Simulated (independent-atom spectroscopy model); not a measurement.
Simulated: angle-resolved photoelectron peak ratio of a uniform film on a substrate, with effective attenuation lengths from TPP-2M inelastic mean free paths (nominal band gaps) corrected for elastic scattering by the single-scattering albedo, Dirac-Hartree-Slater cross sections, magic-angle geometry in the dipole approximation. Angles are from the surface normal. Film CoSi₂ (4.83 g/cm³) on SrTiO₃ (5.12 g/cm³), photon energy 5414.7 eV, peaks Si 1s (film) and Ti 1s (substrate).

Attenuation lengths: 4.98 nm for the film peak in the film, 0.845 nm for the substrate peak in the film and 0.856 nm in the substrate.

**Question.** The model is R = R∞·[1 − exp(−d/(L_f cos θ))]/exp(−d/(L_s cos θ)), with L_f and L_s the lengths of the film and substrate peaks in the film, and R∞ = 3.708 the ratio of the two bulk signals. How thick is the film?

| emission angle (°) | film/substrate ratio |
| --- | --- |
| 0 | 2.70 |
| 10 | 2.79 |
| 20 | 3.10 |
| 30 | 3.75 |
| 40 | 5.07 |
| 45 | 6.26 |
| 50 | 8.16 |
| 55 | 11.4 |

**Answer.** d = 1.1 nm. At normal emission 1 − exp(−d/L_f) = 0.198 and exp(−d/L_s) = 0.272, which gives R ≈ 2.70.
